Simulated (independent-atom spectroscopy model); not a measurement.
Calculated for a thin film: kinematic factor at the mean atomic weight, Rutherford cross section in the laboratory frame with L'Ecuyer screening, area = atoms × cross section. Energy loss, isotope splitting and nuclear resonances are left out, resolution is ideal, and atoms about as light as the ion give no peak. Conditions: 1.5 MeV ⁴He ions, scattering angle 170°.

Q: Which composition gives this spectrum?

| energy (keV) | relative intensity |
| --- | --- |
| 1254 | 25.3 |
| 1383 | 100.0 |

In this model the signal per atom, relative to the largest, is 0.253 for the peak at 1254, 1.00 for the peak at 1383.

A. YPt
B. Y₂Pt
C. Y₃Pt
D. Y₅Pt₃

A: A. Assignments: 1254 Y, 1383 Pt. Intensity over signal per atom gives Y 25.3/0.253 ≈ 100, Pt 100.0/1.00 ≈ 100, in the ratio 1 : 1.
